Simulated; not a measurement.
**From formation energies to a reaction energy: Li2SeF3**

The calculation used an electronic-structure code, DFT PBE, scalar-relativistic, plane waves, PAW. All cells share a 420 eV cutoff and Γ-centred k meshes spaced at most about 0.3 Å⁻¹ (about 0.25 or finer for metals, 2π included). No spin polarisation.

Energies over the elements count from the elements' standard structures at the same level (F₂ as a molecule), with no fitted energy shifts.

These are static total energies at zero pressure. No dispersion correction is applied, so the spacing and binding between layers, chains or molecules are poorly described (Li2SeF3 P-4m2, SeF4 P2_12_12_1). In Li2SeF3 P-4m2 an odd number of electrons in the primitive cell allows no gap without spin; a larger cell or a magnetic state could open one. The reference form of Se is held partly by dispersion forces, which this level lacks.

A trial structure of Li2SeF3 (reached from: ordered mixture on the anion sites of fluorite; relaxed: space group P-4m2 (No. 115), a = 3.605 Å, c = 8.473 Å) has a formation energy of -1.793 eV/atom. At its composition the lowest mixture among the elements and 5 reference phases computed alike (others may be missing) consists of these:

| phase | source | ΔE_f (eV/atom) |
| --- | --- | --- |
| Se (solid) | element | 0.000 |
| LiF (P6_3mc) | Materials Project | -2.953 |
| SeF4 (P2_12_12_1) | Materials Project | -1.732 |

Problem. Write the balanced decomposition and find its energy per atom, per formula unit and per mole of formula units.

Solution. Balancing Li, Se and F gives 4 Li2SeF3 → 3 Se + 8 LiF + SeF4. The left side holds 24 atoms, and the products take 3/24 (Se), 16/24 (LiF) and 5/24 (SeF4) of them. The mixture therefore lies at 3/24 × (0.000) + 16/24 × (-2.953) + 5/24 × (-1.732) = -2.330 eV/atom. The reaction energy is -2.330 − (-1.793) = -0.537 eV/atom. Times 6 atoms that is -3.222 eV per Li2SeF3, and times 96.485 it is -311 kJ per mole of Li2SeF3. Decomposition is downhill, so the trial structure is unstable against this mixture.
